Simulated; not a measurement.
BaTiO3 (P4mm), relaxed and computed with several functionals (plane waves, PAW).

```csv
functional,a (Å),c (Å),V (Å³/atom),gap (eV),B₀ by P(V) fit (GPa)
HSE06,3.950,4.136,12.91,3.37,93.5
PBEsol,3.955,4.045,12.66,1.85,122
PBE,3.986,4.200,13.34,1.84,78.9
```

All cells were relaxed under the symmetry of their starts (and spin orders); stability against distortions was not tested throughout. Rows with no word on spin ran without spin polarisation. Scalar-relativistic: spin–orbit coupling is off unless named, which matters more the heavier the elements.

Potentials: the later of the program's two PAW sets.

The program is a plane-wave DFT code.
